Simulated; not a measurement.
ZrS:
```xyz
4
Lattice="3.6048 0.0000 0.0000 0.0000 3.6048 0.0000 0.0000 0.0000 5.5408" Properties=species:S:1:pos:R:3 pbc="T T T"
Zr     0.0000     1.8024     4.5040
Zr     1.8024     0.0000     1.0368
S      0.0000     1.8024     1.6413
S      1.8024     0.0000     3.8995
```

Relaxed with PBE. Special points in fractions of this cell's reciprocal vectors: Γ (0.000, 0.000, 0.000); X (0.000, 0.500, 0.000); M (0.500, 0.500, 0.000); Z (0.000, 0.000, 0.500); R (0.000, 0.500, 0.500); A (0.500, 0.500, 0.500).

Q: List the band energies nearest the Fermi level at these points for DFT-PBE with PAW potentials.

A: In eV from the Fermi level; about four levels below and three above (degenerate sets whole), none deeper than 8.9 eV; points with the same levels are listed once.

| k | below | above |
|---|---|---|
| Γ | -1.00 -0.31 -0.31 -0.02 | 0.73 1.37 1.74 |
| X | -5.13 -5.13 -5.01 -5.01 | 0.18 0.18 0.59 0.59 |
| M | -4.46 -4.46 -2.45 -2.45 | 1.35 1.35 2.88 2.88 |
| Z | -3.00 -3.00 -2.89 -1.60 | 0.14 0.18 0.18 |
| R | -5.25 -5.25 -5.12 -5.12 | 0.09 0.09 1.57 1.57 |
| A | -4.53 -4.53 -1.76 -1.76 | 2.35 2.35 3.02 3.02 |

Space group P4/nmm. The workflow started from a Materials Project entry (that database holds measured and hypothetical structures alike); the Crystallography Open Database files this formula in space group No. 129, but the cells were not matched. Its standing as an ambient phase is unchecked. The PBE relaxation kept the symmetry of its start; its stability against distortions is not shown here. No spin polarisation was allowed. Scalar-relativistic: spin–orbit coupling is off unless named, which matters more the heavier the elements.

Potentials: the later of the program's two PAW sets.
